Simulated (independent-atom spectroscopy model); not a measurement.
Calculated: specular X-ray reflectivity by Parratt recursion with Névot-Croce roughness and Henke factors; no beam divergence or background; θ is the grazing angle of incidence, not 2θ. Photon energy 8047.8 eV (λ = 1.5406 Å).

Question: A film of V lies on Si (density 2.33 g/cm³, roughness 0.45 nm). What thickness, density and surface roughness give this curve?

```tsv
θ (°)	log₁₀ R
0.07	-0.02
0.09	-0.02
0.11	-0.03
0.13	-0.03
0.15	-0.04
0.17	-0.05
0.19	-0.06
0.21	-0.06
0.23	-0.08
0.25	-0.09
0.27	-0.11
0.29	-0.13
0.31	-0.18
0.33	-0.28
0.35	-0.53
0.37	-0.73
0.39	-1.03
0.41	-1.01
0.43	-1.31
0.45	-1.45
0.47	-1.33
0.49	-1.60
0.51	-1.89
0.53	-1.65
0.55	-1.70
0.57	-2.11
0.59	-2.14
0.61	-1.89
0.63	-2.01
0.65	-2.45
0.67	-2.39
0.69	-2.13
0.71	-2.23
0.73	-2.67
0.75	-2.68
0.77	-2.37
0.79	-2.40
0.81	-2.79
0.83	-2.99
0.85	-2.62
```

Answer: The curve was made with thickness 47.1 nm, density 6.01 g/cm³ and roughness 0.22 nm. In a fit the fringe spacing fixes the thickness, the fringe contrast, and the critical angle where the film's is the higher one, the density, and the decay at high angle the roughness. Three successive clear minima on this grid, from 0.65° to 0.83°, give λ/(2Δsin θ) ≈ 49 nm without a refraction correction.
